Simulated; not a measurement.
# Si: energy along a strain

Si, P6/mmm, a = 2.642 Å, c = 2.497 Å. This isn't the element's structure at ambient conditions. The program: PBE, PAW, 420 eV, Γ-centred 24×24×24 mesh on 1 atom, Gaussian smearing 0.15 eV; no spin polarisation. Cell vectors (Å): 2.642 0.000 0.000; -1.321 2.288 0.000; 0.000 0.000 2.497. The cell is strained by x per cent times the pattern (1 -1 0 0 0 0) in the order xx yy zz yz xz xy (engineering shears), with fractional coordinates held. y is the free energy over the start, V0 = 15.095 Å³/atom.

```tsv
x (%)	y (meV/atom)
-6.00	?
-4.50	13.94
-3.00	6.11
-1.50	1.59
0.00	0.00
1.50	0.99
3.00	3.69
4.50	9.11
5.25	12.80
6.00	16.86
```

Q: Fit y = c2 x² + c3 x³ to the other rows, get the stiffness along the pattern, and predict the missing energy.

A: Least squares on the rows shown. y = 0.58344 x² − 0.021910 x³. The clamped-ion stiffness p·C·p = 2 × 5.834 eV × 160.2 / 15.095 Å³ = 124 GPa. With a term in x⁴ added, the coefficient of x² becomes 0.5055, 13 % less, which shows how far this figure hangs on the form. At x = -6.00 the fit asked for gives 25.74 meV/atom. The run gave 25.05 meV/atom, so the fit is 0.69 meV/atom too high, within twice the rms miss on the fitted rows (0.50 meV/atom).

Cost: 10 runs of about 1.1 core-minutes in all, on Intel Xeon 6975P-C (Granite Rapids) (shared hosts).